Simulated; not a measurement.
A starting guess for W:

```xyz
1
Lattice="-1.5800 1.5800 1.5800 1.5800 -1.5800 1.5800 1.5800 1.5800 -1.5800" Properties=species:S:1:pos:R:3 pbc="T T T"
W      0.0000     0.0000     0.0000
```

### Question
What pressure does r²SCAN (plane waves, PAW) find here?

### Answer
2.9 GPa.

### Question
Cell and atoms are relaxed under the start's symmetry. What changes?

### Answer
The volume grows by 0.9 % and the energy changes by -1 meV/atom; space group Im-3m. Structure at the end of this first relaxation, on a 15×15×15 k-mesh:
```xyz
1
Lattice="-1.5846 1.5846 1.5846 1.5846 -1.5846 1.5846 1.5846 1.5846 -1.5846" Properties=species:S:1:pos:R:3 pbc="T T T"
W      0.0000     0.0000     0.0000
```

Symmetry was held in the r²SCAN relaxation. No spin polarisation was allowed. Scalar-relativistic: spin–orbit coupling is off unless named, which matters more the heavier the elements.

Potentials: the earlier of the program's two PAW sets. The files were generated under PBE; for other functionals the program regenerates the frozen cores, and for LDA and PBEsol the local potential too.
